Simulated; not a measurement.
**K3NaSe4O6: ⁴¹K NMR of the central transition**

Cell: an entry of the Crystallography Open Database (COD), relaxed with PBE at fixed cell and then changed (all 4 O of one site replaced by Se, ions relaxed).

```cif
data_K3NaSe4O6
_symmetry_space_group_name_H-M 'C2/c'
_symmetry_Int_Tables_number 15
_cell_length_a 10.1620
_cell_length_b 5.8670
_cell_length_c 15.0210
_cell_angle_alpha 90.000
_cell_angle_beta 90.000
_cell_angle_gamma 90.000
loop_
_atom_site_label
_atom_site_type_symbol
_atom_site_symmetry_multiplicity
_atom_site_Wyckoff_symbol
_atom_site_fract_x
_atom_site_fract_y
_atom_site_fract_z
K1 K 8 f 0.7082 0.8446 0.8744
K5 K 4 e 0.5000 0.4179 0.7500
Na Na 4 a 0.0000 0.0000 0.5000
Se9 Se 8 f 0.6270 0.9363 0.6280
O13 O 8 f 0.6410 0.0472 0.7294
O17 O 8 f 0.5735 0.1486 0.5620
O21 O 8 f 0.5268 0.7120 0.6264
Se25 Se 8 f 0.8297 0.8130 0.5937
```

One atom of each set is listed; the run and its k-mesh use a cell of 28 atoms with edges of 5.87, 5.87, 15.02 Å.

Method: Kohn–Sham DFT, PBE, plane waves and PAW, scalar-relativistic, 420 eV cutoff, Γ-centred 4×4×2 k-points, Fermi–Dirac smearing 0.02 eV.

⁴¹K has I = 3/2 and Q = 73.40 mb (Pyykkö 2018); at 18.8 T its Larmor frequency is ν₀ = 20.5 MHz. Only the quadrupole interaction is simulated: positions count from each site's isotropic chemical shift, and shift anisotropy, dipolar and J coupling are left out.

(1) Give C_Q, η, the quadrupolar product P_Q = |C_Q|(1 + η²/3)^½, the second-order isotropic shift and the breadth of the pattern (static powder) for each K site.

## Answers

(1) 

| site | first shell | C_Q (MHz) | η | P_Q (MHz) | δ_QIS (ppm) | breadth (kHz) |
| --- | --- | --- | --- | --- | --- | --- |
| K1 | 2 O at 2.51–2.57 Å, 2 Se at 2.82–3.18 Å; also 5 O at 2.67–3.51 Å, 2 Se at 2.92–3.45 Å, 1 K at 3.53 Å | 3.02 | 0.89 | 3.40 | -686 | 105 |
| K5 | 4 O at 2.55–2.62 Å, 2 Se at 2.98 Å | 6.63 | 0.19 | 6.67 | -2637 | 325 |

δ_QIS = −(ν_Q²/30ν₀²)[I(I+1) − 3/4](1 + η²/3) × 10⁶ ppm with ν_Q = 3|C_Q|/[2I(2I−1)]; it falls as 1/B₀² in ppm, and the breadth as 1/B₀ in kHz.

With ν_Q/ν₀ up to 0.16, terms beyond second order are no longer negligible.

The substituted crystal keeps its parent's cell, where the PBE pressure is 14 GPa, so with PBE the cell would grow if it were relaxed.

The run behind this (28 atoms in its input) took 2.9 min on 4 threads of Intel Xeon 6975P-C (Granite Rapids). Launch command: `dft run input.yaml --threads 4 --pin off --max-ram 8192MiB --backend cpu --events-out ev --progress --plain --runs-dir out`. The host was shared with other jobs. The program was a development build.
